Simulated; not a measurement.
Here is the system:

AgI:
```yaml
crystal:
  lattice:
    - [4.56036, 0.00000, 0.00000]
    - [-2.28018, 3.94938, 0.00000]
    - [0.00000, 0.00000, 7.45149]
  atoms:
    - { symbol: Ag, position: [0.33333, 0.66667, 0.00240] }
    - { symbol: Ag, position: [0.66667, 0.33333, 0.50240] }
    - { symbol: I, position: [0.33333, 0.66667, 0.37750] }
    - { symbol: I, position: [0.66667, 0.33333, 0.87750] }
```

This is the PBEsol-relaxed structure. Cartesian axes are those of the cell as given.

Question: All from the unnamed program at the PBEsol level (PAW), unless another level is named. Give the piezoelectric stress constants (proper, relaxed ions, C/m²).

Answer: e15 = e24 = -0.09, e31 = e32 = -0.12, e33 = 0.20.

Question: Next, the Poisson's ratio?

Answer: 0.41.

Space group P6_3mc (wurtzite). The PBEsol relaxation kept the symmetry of its start. The run is not spin-polarised. Signs of piezoelectric constants follow the polarity of the cell as given. Scalar-relativistic: spin–orbit coupling is off unless named, which matters more the heavier the elements.

Potentials: the earlier of the program's two PAW sets. The files were generated under PBE; for other functionals the program regenerates the frozen cores, and for LDA and PBEsol the local potential too.
